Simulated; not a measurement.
**Relaxation of TiSiGe**

Method: DFT PBEsol, scalar-relativistic, plane waves, PAW. Settings: 420 eV cutoff, 8×6×6 k-mesh, Gaussian smearing of 0.10 eV, no spin polarisation.

What was changed: 4 of 8 Ge sites taken by Si, cell and atoms relaxed.

Command:

```bash
dft run input.yaml --threads 2 --pin off --max-ram 5120MiB --backend cpu --events-out ev --progress --plain --runs-dir out
```

Input:

```yaml
crystal:
  lattice:
    - [-4.8772484088, 0.0, 0.0]
    - [0.0, -4.3068743057, 4.176964536]
    - [0.0, 4.3068743057, 4.176964536]
  atoms:
    - { symbol: Ti, position: [0.5, 0.5, 0.5] }
    - { symbol: Ti, position: [0.0, 0.0, 0.0] }
    - { symbol: Ti, position: [0.75, 0.0, 0.5] }
    - { symbol: Ti, position: [0.25, 0.5, 0.0] }
    - { symbol: Si, position: [0.5, 0.1660682229, 0.1660682229] }
    - { symbol: Ge, position: [1.0, 0.6660682229, 0.6660682229] }
    - { symbol: Si, position: [0.5, 0.8339317771, 0.8339317771] }
    - { symbol: Si, position: [1.0, 0.3339317771, 0.3339317771] }
    - { symbol: Ge, position: [0.25, 0.8339317771, 0.3339317771] }
    - { symbol: Si, position: [0.75, 0.3339317771, 0.8339317771] }
    - { symbol: Ge, position: [0.25, 0.1660682229, 0.6660682229] }
    - { symbol: Ge, position: [0.75, 0.6660682229, 0.1660682229] }
basis:
  ecutwfc: 420
kpoints:
  mp_grid: { grid: [8, 6, 6] }
hamiltonian:
  xc: pbesol
scf:
  occupations: { method: gaussian, width: 0.1 }
output:
  forces: true
  stress: true
  eigenvalues: true
relax:
  adjacent_minimum: "off"
  f_tol: 0.015
  max_steps: 60
  cell: { stress_tol: 0.15 }
```

F is the free energy. Steps run on the plane waves of an earlier cell, but the last one, and at times one on the way, on a freshly chosen basis, so a repeated geometry can differ a little in energy.

Steps:

| step | F − F(1) (eV) | largest force component (eV/Å) | V (Å³/atom) | P (GPa) |
| --- | --- | --- | --- | --- |
| 1 | 0.0000 | 0.308 | 14.623 | 0.10 |
| 2 | -0.0485 | 0.080 | 14.637 | -0.05 |
| 3 | -0.0520 | 0.026 | 14.629 | 0.02 |
| 4 | -0.0523 | 0.008 | 14.632 | 0.00 |
| 5 | -0.0523 | 0.008 | 14.632 | 0.00 |

Relaxed structure:

```yaml
crystal:
  lattice:
    - [-4.87264, -0.00074, 0.00040]
    - [-0.00099, -4.30829, 4.18112]
    - [0.00031, 4.30924, 4.18210]
  atoms:
    - { symbol: Ti, position: [0.50125, 0.49720, 0.50047] }
    - { symbol: Ti, position: [0.99842, 0.00361, 0.00057] }
    - { symbol: Ti, position: [0.74870, 0.00419, 0.50086] }
    - { symbol: Ti, position: [0.25165, 0.49759, 0.00068] }
    - { symbol: Si, position: [0.50651, 0.16891, 0.16304] }
    - { symbol: Ge, position: [0.99406, 0.66322, 0.66865] }
    - { symbol: Si, position: [0.49803, 0.83783, 0.83723] }
    - { symbol: Si, position: [0.00232, 0.32902, 0.32938] }
    - { symbol: Ge, position: [0.25612, 0.83675, 0.33114] }
    - { symbol: Si, position: [0.74323, 0.33079, 0.83695] }
    - { symbol: Ge, position: [0.24706, 0.16884, 0.66806] }
    - { symbol: Ge, position: [0.75265, 0.66204, 0.16299] }
```

It takes space group P1 (No. 1, triclinic). Conventional cell: a = 4.873 Å, b = 6.004 Å, c = 6.005 Å, α = 88.28°, β = 89.99°, γ = 89.98°. Around Ti (site symmetry 1) lie 5 Ge at 2.56 to 2.84 Å and 5 Si at 2.57 to 2.83 Å. Ti (site symmetry 1) has 6 Si at 2.55 to 2.83 Å and 4 Ge at 2.56 to 2.81 Å as nearest neighbours. Around Ti (site symmetry 1) lie 4 Si at 2.55 to 2.77 Å and 6 Ge at 2.60 to 2.85 Å. Ti (site symmetry 1) is surrounded by 5 Si at 2.55 to 2.84 Å and 5 Ge at 2.58 to 2.80 Å. Si (site symmetry 1) is surrounded by 4 Si at 2.49 to 2.81 Å and 5 Ti at 2.55 to 2.83 Å and 1 Ge at 2.57 Å. Ge (site symmetry 1) has 4 Si at 2.57 to 2.84 Å and 5 Ti at 2.58 to 2.84 Å and 1 Ge at 2.64 Å as nearest neighbours. Si (site symmetry 1) is surrounded by 4 Ge at 2.57 to 2.84 Å and 5 Ti at 2.59 to 2.83 Å and 1 Si at 2.75 Å. Around Si (site symmetry 1) lie 5 Ti at 2.55 to 2.82 Å and 3 Ge at 2.57 to 2.82 Å and 2 Si at 2.78 to 2.81 Å.

The run converged. It took 4 min on 2 threads of Intel(R) Xeon(R) 6975P-C (Granite Rapids), on a shared host, peak memory 1.5 GiB.